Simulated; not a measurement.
# Computed energy against volume: SnS (space group Cmcm)

SnS (space group Cmcm)

Space group Cmcm (No. 63); a = 4.0619 Å, b = 11.5675 Å, c = 4.0632 Å, α = β = γ = 90.00°

```json
[
 {"atom": "Sn", "site": "4c", "symmetry": "m2m", "x": "0.0000", "y": "0.1251", "z": "0.2500"},
 {"atom": "S", "site": "4c", "symmetry": "m2m", "x": "0.0000", "y": "0.3476", "z": "0.2500"}
]
```
(The calculation used a cell of 4 atoms; values per cell refer to that cell.)

This relaxed cell (volume V₀) is scaled evenly in all directions, its shape held. The atoms relax within the cell's symmetry.

Computed with r2SCAN+rVV10 (plane waves to 500 eV, PAW, scalar-relativistic). k mesh 9×9×8 (Γ-centred), Fermi-Dirac smearing 0.05 eV. E stands for the smeared free energy. Compression counts positive. With the shape held, the modulus is that of even scaling; a crystal free to change shape is softer. SnS was relaxed with its symmetry unable to fall. This is one of several known forms of SnS; the measured ambient cells at hand have space group No. 62. The zero of ΔE is the relaxed starting cell.

```json
[
 {"V/V₀": "0.940", "ΔE (meV/atom)": "12.8", "P (GPa)": "3.06"},
 {"V/V₀": "0.952", "ΔE (meV/atom)": "8.0", "P (GPa)": "2.35"},
 {"V/V₀": "0.964", "ΔE (meV/atom)": "4.4", "P (GPa)": "1.70"},
 {"V/V₀": "0.976", "ΔE (meV/atom)": "1.9", "P (GPa)": "1.09"},
 {"V/V₀": "0.988", "ΔE (meV/atom)": "0.5", "P (GPa)": "0.54"},
 {"V/V₀": "1.000", "ΔE (meV/atom)": "0.0", "P (GPa)": "0.00"},
 {"V/V₀": "1.012", "ΔE (meV/atom)": "0.4", "P (GPa)": "-0.49"},
 {"V/V₀": "1.024", "ΔE (meV/atom)": "1.7", "P (GPa)": "-0.93"},
 {"V/V₀": "1.036", "ΔE (meV/atom)": "3.7", "P (GPa)": "-1.33"},
 {"V/V₀": "1.048", "ΔE (meV/atom)": "6.4", "P (GPa)": "-1.69"},
 {"V/V₀": "1.060", "ΔE (meV/atom)": "9.8", "P (GPa)": "-2.05"}
]
```

Read from the data:

```
Quantity                                                                       Value
---------------------------------------------------------------------  -------------
Pressure at the smallest volume                                             3.06 GPa
Energy cost of the largest compression                                 12.8 meV/atom
Energy cost of the largest expansion                                    9.8 meV/atom
Bulk modulus at fixed cell shape B₀ (third-order Birch-Murnaghan fit)       41.5 GPa
Pressure derivative B₀′ (fit)                                                    5.7
Equilibrium volume of the fit                                          23.87 Å³/atom
Pressure for 5 % compression (fit)                                           2.5 GPa
```

The 11 points together took roughly 24 core-minutes.

(A scan under strain: stresses follow from slopes of the energy per volume, elastic moduli from its curvatures.)
